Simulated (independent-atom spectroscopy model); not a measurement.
## LaCeAl₄: ion backscattering

Material: LaCeAl₄, density 4.967 g/cm³ (from a DFT-relaxed cell). Calculated for a thin film: kinematic factor at the mean atomic weight, Rutherford cross section in the laboratory frame with L'Ecuyer screening, area = atoms × cross section. Energy loss, isotope splitting and nuclear resonances are left out, resolution is ideal, and atoms about as light as the ion give no peak.

Input settings:

```yaml
task: "rbs"
elements: ["La", "Ce", "Al"]
counts: [1, 1, 4]
density: 4.967   # g/cm^3
ion: "He"
ion_energy: 2.3   # MeV
scattering_angle: 160   # deg
```

Conditions: 2.3 MeV ⁴He ions, scattering angle 160°.

```
energy (keV)  assignment  relative intensity  kinematic factor  cross section (b/sr)
        1288          Al                19.5            0.5600                 0.169
        2057          La                96.6            0.8942                  3.35
        2059          Ce               100.0            0.8951                  3.46
```

Question: How do the shares of the listed intensity compare with the atomic fractions?

Answer: Ce: 46.3 % of the intensity, 16.7 % of the atoms; La: 44.7 % of the intensity, 16.7 % of the atoms; Al: 9.0 % of the intensity, 66.7 % of the atoms. The Rutherford cross section grows roughly as Z².
